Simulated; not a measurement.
BN in space group P6_222 (No. 180; B on 3d, N on 3c) at seven volumes, r²SCAN+D4 (plane waves, PAW), shape and atoms relaxed at each. One row is withheld.

| V (Å³/atom) | P (GPa) | gap on the k-mesh (eV) |
|---|---|---|
| 5.159 | 42.35 | 4.38 |
| 5.329 | 25.71 | 4.34 |
| 5.499 | ? | ? |
| 5.669 | -0.01 | 4.26 |
| 5.839 | -11.97 | 4.20 |
| 6.009 | -21.85 | 4.15 |
| 6.179 | -30.12 | 4.10 |

### Question
Fit the shown pressures and predict the withheld one.

### Answer
P = (3/2)B₀(x^(7/2) − x^(5/2))[1 + (3/4)(B′ − 4)(x − 1)] with x = (V₀/V)^(2/3). Least squares on the six rows gives V₀ = 5.660 Å³/atom, B₀ = 396 GPa, B′ = 3.06. The run's own pressure vanishes nearer 5.669 Å³/atom: the computed pressures scatter about the smooth curve, so B′ is only rough. At V = 5.499, x = 1.0194 and P = 11.94 GPa. The run itself gave 12.08 GPa.

### Question
Do the same for the gap.

### Answer
A parabola in y = ln(V/V₀) gives E_g = 4.26 + (-1.6)y + (-3)y² eV; at y = -0.0289 that is 4.30 eV. The run gave 4.30 eV.

The start of the workflow was typed in or built on a structure type; neither database checked (COD, Materials Project) lists it. It is none of BN's well-known phases (layered hexagonal, No. 194; zinc blende, No. 216; wurtzite, No. 186). The r²SCAN+D4 relaxation kept the symmetry of its start; whether a distortion lowers the energy is not shown.

Potentials: the later of the program's two PAW sets.
